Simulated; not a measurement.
# Li$_{4}$ZrB$_{2}$: settings compared

Run with:

```bash
dft run input.yaml --threads 1 --pin off --max-ram 2560MiB --backend cpu --events-out ev --progress --plain --runs-dir out
```

Input:

```yaml
crystal:
  lattice:
    - [4.389899, 0.0, 0.0]
    - [-2.194949, 3.801765, 0.0]
    - [-2.194949, 1.267255, 5.635452]
  atoms:
    - { symbol: Li, position: [0.787, 0.213, 0.361] }
    - { symbol: Li, position: [0.213, 0.787, 0.639] }
    - { symbol: Li, position: [0.927, 0.073, 0.781] }
    - { symbol: Li, position: [0.073, 0.927, 0.219] }
    - { symbol: B, position: [0.635, 0.365, 0.905] }
    - { symbol: B, position: [0.365, 0.635, 0.095] }
    - { symbol: Zr, position: [0.5, 0.5, 0.5] }
  symmetry: { tolerance: 0.0003 }
kpoints:
  mp_grid: { grid: [5, 5, 5], shift: [0, 0, 0] }
magnetization:
  spin_polarized: false
scf:
  occupations: { method: fermi_dirac }
hamiltonian:
  pseudopotentials: { kind: paw }
  xc: pbe
basis:
  ecutwfc: 420
output:
  forces: true
  stress: true
  eigenvalues: true
```

Origin of the cell: a known structure type with other elements, at an estimated volume, so it need not be a known compound.

The smearing width isn't typed, so it takes its default of 0.1 eV.

Output of this run (shortened):

```
Pseudopotentials: kind: paw
Pseudopotential: Li, paw, valence charge 3, recommended cutoff 420 eV (normal), Li.paw
Pseudopotential: B, paw, valence charge 3, recommended cutoff 420 eV (normal), B.paw
Pseudopotential: Zr, paw, valence charge 12, recommended cutoff 420 eV (normal), Zr.paw
Functional definition: PBE
  exchange = pbe_x(kappa = kappa, mu = beta*pi^2/3)
  correlation = pbe_c(beta = beta)
Crystal: 7 atoms, lattice volume = 94.052 Å³
Basis set: ecut = 420 eV, 1861 PW (Γ), exchange–correlation on 60×60×90 points (8 copies of the dense FFT grid, shifted against one another)
Bands: 22, of which v1, the nominal top of the filled ones, is band 15 counted from 1 (14 counted from 0)
Symmetry: 12 space group operations
Space group: R-3m (ITA 166), of the structure as read, at distance tolerance 1.4e-3 Å
[… 7 lines left out …]
Initial density: superposition of atomic densities (neutral atoms: chi_scale 0, normalization atom), corrected by the library's trained network
Functional: x = pbe(κ = 0.804, μ = 0.219515), c = pbe(β = 0.066725)
SCF iter   1: F=—  HF=-5309.037008 eV  Δρ=4.88e-3  dr2=6.21e-2
SCF iter   2: F=—  HF=-5309.029014 eV  Δρ=2.53e-3  dr2=1.30e-2
SCF iter   3: F=—  HF=-5309.026734 eV  Δρ=6.19e-4  dr2=1.13e-3
SCF iter   4: F=—  HF=-5309.026572 eV  Δρ=2.33e-4  dr2=6.94e-5
SCF iter   5: F=—  HF=-5309.026583 eV  Δρ=4.57e-5  dr2=3.35e-6
SCF iter   6: F=—  HF=-5309.026583 eV  Δρ=1.00e-5  dr2=1.23e-7
SCF iter   7: F=-5309.026583 eV  HF=-5309.026583 eV  Δρ=2.77e-6  dr2=1.63e-8
SCF 1 converged in 7 iterations: F = -5309.026583 eV  dr2 = 1.63e-8
SCF converged after 7 iterations
Free energy (F): -5309.026583 eV
Harris-Foulkes:  -5309.026583 eV  (|F-HF|=9.50e-10)
Internal energy: -5308.923170 eV  (E = F + TS)
E sigma→0 (E₀):  -5308.974877 eV
Entropy (-TS):   -0.103413 eV (-14.773 meV/atom)
Fermi energy:    5.943504 eV
--- Per-component energies (eV) ---
  E_band       = -477.835033
  E_kinetic    = 504.131319
  E_local      = -1437.964177  (includes V_loc(G=0)·N_el)
  E_nonlocal   = -23.344374
  E_hartree    = 465.848853
  E_xc         = -263.614825
  E_vxc        = -315.750023  (∫ρ·V_xc dr)
  E_paw        = -3195.544238  (= ΣΔE_a)
  E_vpaw       = -136.604412  (= ΣTr[D̂ρ^β])
  E_aug_tail   = 0.000103  (compensation charges beyond the density's cutoff)
  E_ewald      = -1358.435833
  E_smearing   = -0.103413  (= −TS)
  Σ components = -5309.026583   (vs F -5309.026583, Δ=0.00e0)
--- Forces (eV/Å), atoms counted from 1 ---
  atom   1  Li    -0.000000     0.000000    -1.718006
  atom   2  Li     0.000000    -0.000000     1.718006
  atom   3  Li     0.000000    -0.000000     1.043507
  atom   4  Li    -0.000000     0.000000    -1.043507
  atom   5  B      0.000000    -0.000000     0.566669
  atom   6  B     -0.000000     0.000000    -0.566669
  atom   7  Zr     0.000000    -0.000000     0.000000
  max |Σ_I F_I| component: 6.66e-16 eV/Å
--- Stress (GPa, compression-positive) ---
       -0.522536       0.000000       0.000000
        0.000000      -0.522536      -0.000000
        0.000000      -0.000000       9.497600
  P = ⅓ Tr σ = 2.8175 GPa (28.175 kbar)
```

The same input was run again with these changes:

1. `basis.xc_grid` default → 2
2. `hamiltonian.dispersion` default → d4; `basis.ecutwfc` 420 → "29.4 Ry"
3. `scf.eigensolver.kind` default → davidson; `basis.precision` default → f64; `scf.n_extra_bands` default → 16; `basis.ecutwfc` 420 → "18.4 Ry"
4. `basis.ecutwfc` 420 → 30; `scf.max_iter` default → 60

| run | end | SCF iterations | P (GPa) | max force component (eV/Å) | moment (μB) | ΔE(σ→0) (meV/atom) |
| --- | --- | --- | --- | --- | --- | --- |
| base | converged | 7 | 2.82 | 1.718 | – | 0 |
| 1 | converged | 7 | 2.82 | 1.718 | – | 0.00 |
| 2 | converged | 7 | 1.51 | 1.731 | – | – |
| 3 | converged | 7 | 3.04 | 1.715 | – | 78.40 |
| 4 | converged | 10 | -626.35 | 9.180 | – | 73704.07 |

Energies are compared only where functional, datasets, charge and starting cell are the same.

Not properties of the system: run 3 (too coarse or loose: `basis.ecutwfc` = "18.4 Ry"), run 4 (a cutoff far too low).

Caveats of the base run: no moments, though an odd count or open d shells may carry them; the k mesh is coarse if the cell is a metal.

Run 2: the cutoff lies below the datasets' advice.
Run 3: the cutoff lies below the datasets' advice.
Run 4: the cutoff lies below the datasets' advice.

The base run ran for 2.6 s on 1 thread of Arm Neoverse V2, with other jobs on the host, peak memory 0.42 GiB, from the program's own first density.
